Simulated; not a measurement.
GeS in a hypothetical structure (relaxed from the MnP prototype; not the known layered phase, which is also Pnma):
```
GeS
1.0
    8.23731     0.00000     0.00000
    0.00000     3.64039     0.00000
    0.00000     0.00000     5.85896
Ge S
4 4
Direct
  0.51983   0.25000   0.75822
  0.01983   0.25000   0.74178
  0.48017   0.75000   0.24178
  0.98017   0.75000   0.25822
  0.82694   0.25000   0.07875
  0.32694   0.25000   0.42125
  0.17306   0.75000   0.92125
  0.67306   0.75000   0.57875
```

Relaxed with PBE. Special points in fractions of this cell's reciprocal vectors: Γ (0.000, 0.000, 0.000); X (0.500, 0.000, 0.000); S (0.500, 0.500, 0.000); Y (0.000, 0.500, 0.000); Z (0.000, 0.000, 0.500); U (0.500, 0.000, 0.500); R (0.500, 0.500, 0.500); T (0.000, 0.500, 0.500).

Task: List the band energies nearest the valence-band maximum at these points for PBE (plane waves, PAW).

Result: In eV from the valence-band maximum; about four levels below and three above (degenerate sets whole), none deeper than 8.9 eV; points with the same levels are listed once.

| k | below | above |
|---|---|---|
| Γ | -1.72 -1.55 -0.68 0.00 | 1.93 2.03 2.18 |
| X | -1.23 -1.23 -0.13 -0.13 | 1.29 1.29 2.61 2.61 |
| S | -2.19 -2.19 -2.19 -2.19 | 1.20 1.20 1.20 1.20 |
| Y | -2.52 -2.52 -1.78 -1.78 | 2.27 2.27 2.34 2.34 |
| Z | -1.53 -1.53 -1.18 -1.18 | 1.12 1.12 2.05 2.05 |
| U | -1.27 -1.27 -1.09 -1.09 | 1.10 1.10 2.47 2.47 |
| R | -1.49 -1.49 -1.49 -1.49 | 2.58 2.58 2.58 2.58 |
| T | -1.81 -1.81 -1.31 -1.31 | 1.23 1.23 2.50 2.50 |

Space group Pnma. The PBE relaxation kept the symmetry of its start. The volume moved by 57 % from the start of the relaxation. Scalar-relativistic: spin–orbit coupling is off unless named, which matters more the heavier the elements.

Potentials: the later of the program's two PAW sets.
